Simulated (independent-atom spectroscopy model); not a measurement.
Fe: calculated X-ray and electron spectroscopy data

Density 7.87 g/cm³ (nominal value); formula mass 55.9 g/mol; mass fractions Fe 100.0 %.

**Electron mean free paths.** Calculated: TPP-2M for λ, Dirac partial waves of free atoms for elastic scattering, and the effective attenuation length L = λ(1 − 0.738 ω), ω being the single-scattering albedo. The TPP-2M gap parameter is set to 0, which shortens the paths if the solid is an insulator. Both formulas are extrapolated above 2 keV.

TPP-2M valence count per formula unit: 8; free-electron plasmon energy 30.6 eV.

| energy (eV) | inelastic λ (nm) | elastic (nm) | transport (nm) | albedo | attenuation length (nm) |
| --- | --- | --- | --- | --- | --- |
| 100 | 0.453 | 0.249 | 0.494 | 0.478 | 0.293 |
| 200 | 0.578 | 0.295 | 0.680 | 0.460 | 0.382 |
| 300 | 0.721 | 0.356 | 0.960 | 0.429 | 0.493 |
| 425 | 0.896 | 0.427 | 1.39 | 0.391 | 0.637 |
| 1400 | 2.11 | 0.820 | 6.34 | 0.250 | 1.72 |
| 3000 | 3.86 | 1.30 | 19.3 | 0.166 | 3.39 |
| 3520 | 4.39 | 1.45 | 24.8 | 0.151 | 3.91 |
| 10000 | 10.5 | 3.02 | 131 | 0.074 | 9.89 |

**Photoelectron survey.** Peak areas are calculated for a homogeneous solid (computed cross sections, dipole angular factors, TPP-2M paths, tabulated binding energies of the elements, no chemical shifts). The TPP-2M gap parameter is set to 0, which shortens the paths if the solid is an insulator. At this photon energy non-dipole terms are ignored and TPP-2M is extrapolated. Listed are full shells bound by more than 14 eV, with kinetic energy above 150 eV and area above 1 % of the strongest (a doublet is listed only if both partners pass the cuts on binding and kinetic energy, and then whole if its stronger partner passes 1 %); Auger lines and the 2s levels of N, O and F are left out, and shallow levels are bands in real solids.

Conditions: photon energy 5414.7 eV, 45° between source and analyser.

| binding energy (eV) | assignment | relative intensity |
| --- | --- | --- |
| 52.7 | Fe 3p | 16.4 |
| 91.3 | Fe 3s | 16.3 |
| 706.8 | Fe 2p3/2 | 76.8 |
| 719.9 | Fe 2p1/2 | 40.9 |
| 844.6 | Fe 2s | 100.0 |

**X-ray optical constants.** With n = 1 − δ + iβ, δ and β are computed by summing Henke factors over the formula unit; they are rough near edges. The attenuation length counts photoabsorption alone, and no critical angle is given where β exceeds 0.3 δ.

```
hν (eV)          δ          β  attenuation length (μm)  critical angle (°)
   92.5  5.882e-02  5.153e-02                   0.0207                   –
    181  2.389e-02  1.351e-02                   0.0403                   –
    348  7.918e-03  2.315e-03                    0.122                7.21
  676.8  1.074e-03  2.675e-04                    0.545                2.66
   1220  9.654e-04  3.563e-04                    0.227                   –
 1253.6  9.217e-04  3.247e-04                    0.242                   –
   1740  5.009e-04  1.029e-04                    0.551                1.81
 6930.3  2.758e-05  6.138e-07                     23.2               0.426
 9251.7  1.758e-05  1.760e-06                     6.06               0.340
```

The total electron density is 2.21 per Å³.
